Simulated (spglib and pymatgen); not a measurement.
**MgBr₂: a form to analyse**

```cif
data_Br2Mg
_chemical_formula_sum 'Mg1 Br2'
_space_group_name_H-M_alt 'P-3m1'
_space_group_IT_number 164
_space_group_name_Hall '-P 3 2"'
_cell_length_a 3.85747
_cell_length_b 3.85747
_cell_length_c 6.40192
_cell_angle_alpha 90.000
_cell_angle_beta 90.000
_cell_angle_gamma 120.000
loop_
_atom_site_label
_atom_site_type_symbol
_atom_site_symmetry_multiplicity
_atom_site_Wyckoff_symbol
_atom_site_fract_x
_atom_site_fract_y
_atom_site_fract_z
_atom_site_occupancy
Mg1 Mg 1 a 0.00000 0.00000 0.00000 1
Br1 Br 2 d 0.33333 0.66667 0.23348 1
```

Question: Treat the ions as point charges Mg +2, Br -1: what are the Madelung potentials and the lattice sum per formula unit?

Answer: Ewald energy -23.86 eV per MgBr2 (-2302 kJ/mol). Potentials: Mg (1a) -14.17 V, Br (2d) 9.69 V (zero of potential: the cell average). This is the point-charge term alone, without repulsion, polarisation or covalency.

Structure: Materials Project mp-30034, relaxed with DFT. Worked out with spglib and pymatgen to 0.01 Å.
